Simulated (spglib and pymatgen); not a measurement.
A powder of Li is hexagonal.

Simulated powder pattern, Fe Kα, λ = 1.93735 Å (kinematic, ideal powder, no thermal factors, no anomalous dispersion; the 18 strongest lines at most, above 1 %, up to 2θ = 90°):

| 2θ (°) | I/Imax (%) |
|---|---|
| 43.56 | 24 |
| 44.57 | 29 |
| 49.25 | 100 |
| 64.09 | 16 |
| 79.97 | 17 |
| 85.56 | 22 |

Problem. Index the lines and give the lattice centring and cell parameters.

Solution. Centring P, a = b = 3.0148 Å, c = 5.1083 Å, α = β = 90.00°, γ = 120.00°. Lines: 43.56° (1 0 -1 0), 44.57° (0002), 49.25° (1 0 -1 1), 64.09° (1 0 -1 2), 79.97° (1 1 -2 0), 85.56° (1 0 -1 3). The structure behind the pattern has space group P6₃/mmc (No. 194); the lines alone need not fix it.

Structure: Materials Project mp-10173, relaxed with DFT. Worked out with spglib and pymatgen to 0.01 Å.
